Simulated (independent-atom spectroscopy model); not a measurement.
## X-ray reflectivity of GaAs / GaP / Al₂O₃

Simulated: specular X-ray reflectivity by Parratt recursion with Névot-Croce roughness and Henke factors; no beam divergence or background; θ is the grazing angle of incidence, not 2θ. Photon energy 8047.8 eV; layers from the top.

| layer | density (g/cm³) | thickness (nm) | roughness of its top (nm) |
| --- | --- | --- | --- |
| GaAs | 4.74 | 2.9 | 0.35 |
| GaP | 4.02 | 2.04 | 0.61 |
| Al₂O₃ | 3.95 | substrate | 0.16 |

```tsv
θ (°)	log₁₀ R
0.1	-0.01
0.15	-0.01
0.2	-0.02
0.25	-0.04
0.3	-0.57
0.35	-1.21
0.4	-1.58
0.45	-1.85
0.5	-2.06
0.55	-2.23
0.6	-2.37
0.65	-2.49
0.7	-2.61
0.75	-2.72
0.8	-2.82
0.85	-2.94
0.9	-3.05
0.95	-3.17
1	-3.29
1.05	-3.42
1.1	-3.55
1.15	-3.69
1.2	-3.82
1.25	-3.95
1.3	-4.07
1.35	-4.17
1.4	-4.25
1.45	-4.32
1.5	-4.36
1.55	-4.40
1.6	-4.44
1.65	-4.47
1.7	-4.52
1.75	-4.57
1.8	-4.63
1.85	-4.69
1.9	-4.77
1.95	-4.86
2	-4.95
2.05	-5.04
2.1	-5.14
2.15	-5.23
2.2	-5.31
2.25	-5.38
2.3	-5.43
2.35	-5.46
2.4	-5.48
2.45	-5.51
2.5	-5.53
2.55	-5.56
```

The reflectivity stays below one half from 0.3° on. Away from its ends the grid shows no minima deeper than 0.02 in log₁₀ R, and log₁₀ R is -5.6 at 2.55°.
